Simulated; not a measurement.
Consider the following.

AlAs:
```
CELL_PARAMETERS angstrom
      4.00387     0.00000     0.00000
     -2.00194     3.46746     0.00000
      0.00000     0.00000     6.57922
ATOMIC_POSITIONS crystal
  Al 0.33333 0.66667 0.00073
  Al 0.66667 0.33333 0.50073
  As 0.33333 0.66667 0.37527
  As 0.66667 0.33333 0.87527
```

This is the PBEsol-relaxed structure. Cartesian axes are those of the cell as given.

**Question.** All from DFT-PBEsol with PAW potentials, unless another level is named. Predict the bulk modulus (Birch–Murnaghan fit).

**Answer.** 72.0 GPa.

**Question.** Next, the piezoelectric stress constants (proper, relaxed ions, C/m²)?

**Answer.** e15 = e24 = -0.02, e31 = e32 = -0.04, e33 = 0.02.

Space group P6_3mc (wurtzite). The first step of the workflow began from a Materials Project structure, measured or hypothetical; the Crystallography Open Database copy checked does not list it. It is not the phase usual at ambient conditions (space group No. 216). The cell was relaxed with PBEsol under the symmetry of its start; whether a distortion lowers the energy is not shown.

Potentials: the later of the program's two PAW sets.
